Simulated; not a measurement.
The relaxed structure here is a generated cell of Sb: the first start was made by placing the elements on the sites of a structure type, and the end was not matched to a known phase here, so it may be hypothetical. Known forms of Sb include space group No. 166.

A relaxed structure of Sb. Space group Fd-3m (No. 227), diamond type. The numbers are results of PBEsol (plane waves to 420 eV, PAW, scalar-relativistic), not measurements.

```cif
data_Sb8
_chemical_formula_sum 'Sb8'
_space_group_name_H-M_alt 'Fd-3m :1'
_space_group_IT_number 227
_space_group_name_Hall 'F 4d 2 3 -1d'
_cell_length_a 6.86816
_cell_length_b 6.86816
_cell_length_c 6.86816
_cell_angle_alpha 90.000
_cell_angle_beta 90.000
_cell_angle_gamma 90.000
loop_
_atom_site_label
_atom_site_type_symbol
_atom_site_symmetry_multiplicity
_atom_site_Wyckoff_symbol
_atom_site_fract_x
_atom_site_fract_y
_atom_site_fract_z
_atom_site_occupancy
Sb1 Sb 8 a 0.00000 0.00000 0.00000 1
```
(The calculation used a cell of 2 atoms; values per cell refer to that cell.)

- Volume per atom: 40.50 Å³
- Density: 4.99 g/cm³
- Band gap: no gap (metallic)
- Density of states at the Fermi level: about 0.49 states/eV/atom (0.05 eV Fermi–Dirac broadening, 12×12×12 k-mesh)
- Shortest distances: Sb–Sb 2.97 Å
- k-mesh: 12×12×12

No spin polarisation in the result.

The run could not lose the symmetry of its start: the end is stationary, and may be a saddle point rather than a minimum.

All atoms sit on sites fixed by symmetry, so only the cell could relax.
